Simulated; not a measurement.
V2OS2:
```yaml
crystal:
  lattice:
    - [3.86003, 0.00000, 0.00000]
    - [0.00000, 3.86003, 0.00000]
    - [0.00000, 0.00000, 33.00000]
  atoms:
    - { symbol: O, position: [0.00000, 0.00000, 0.50000] }
    - { symbol: V, position: [0.00000, 0.50000, 0.50000] }
    - { symbol: V, position: [0.50000, 0.00000, 0.50000] }
    - { symbol: S, position: [0.50000, 0.50000, 0.54750] }
    - { symbol: S, position: [0.50000, 0.50000, 0.45250] }
```
The run is spin-polarised.
Free-standing layer in the xy plane with vacuum along z and no interaction between images.

Relaxed with PBE.

**Question.** All from the unnamed program at the PBE level (PAW), unless another level is named. Give the net moment.

**Answer.** 0.00 μB per atom.

**Question.** What about the magnetic order?

**Answer.** antiferromagnetic.

Space group P4/mmm (V2Se2O-type). The layer was typed in or built on a layer type; whether it exists free-standing was not checked. Symmetry was held in the PBE relaxation, as lowered by the spin order; its stability against distortions is not shown here. Magnetic state: antiferromagnetic, chosen from 5 collinear starts compared on coarse meshes (ties went to the first, and starts can fall back to one state), not a proven ground state. No Hubbard U is applied.

Potentials: the later of the program's two PAW sets.
